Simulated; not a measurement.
## AlP in Pm-3m

Space group Pm-3m (No. 221); a = 3.119 Å, b = 3.119 Å, c = 3.119 Å, α = 90.00°, β = 90.00°, γ = 90.00°

```
atom  site  symmetry       x       y       z
----  ----  --------  ------  ------  ------
Al      1a      m-3m  0.0000  0.0000  0.0000
P       1b      m-3m  0.5000  0.5000  0.5000
```

All P atoms are moved by 0.15 Å along [110], the rest is kept.

Task: Give the symmetry of the changed crystal and its independent sites.

Result: Orthorhombic, point group mm2 (order 4, from 48), Pearson symbol oS4. (No energy is implied.) Sites in one of the equivalent settings:

Space group Amm2 (No. 38); a = 3.119 Å, b = c = 4.411 Å, α = β = γ = 90.00°

```
atom  site  symmetry       x       y       z
----  ----  --------  ------  ------  ------
Al      2a       mm2  0.0000  0.0000  0.0000
P       2b       mm2  0.5000  0.5000  0.0340
```

Relaxed structure: PBE, not spin-polarised, no dispersion term. This is a model phase: the elements were set into a structure type, and it need not exist. Analysis: spglib and pymatgen, 0.01 Å.
